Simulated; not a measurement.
With PBEsol in a plane-wave PAW code, H in the hexagonal phase (P6_3/mmc; H on 4f) relaxes to a = 3.830 Å, c = 4.976 Å.

The Kohn–Sham gap is 9.13 eV (direct). The valence maximum lies at Γ and the conduction minimum at Γ.

The PBEsol relaxation kept the symmetry of its start. The substance is a gas or liquid at ambient conditions; this is its low-temperature solid. A crystal of weakly bound units computed without a dispersion correction: the cell and the soft elastic constants depend strongly on that.

Potentials: the later of the program's two PAW sets.
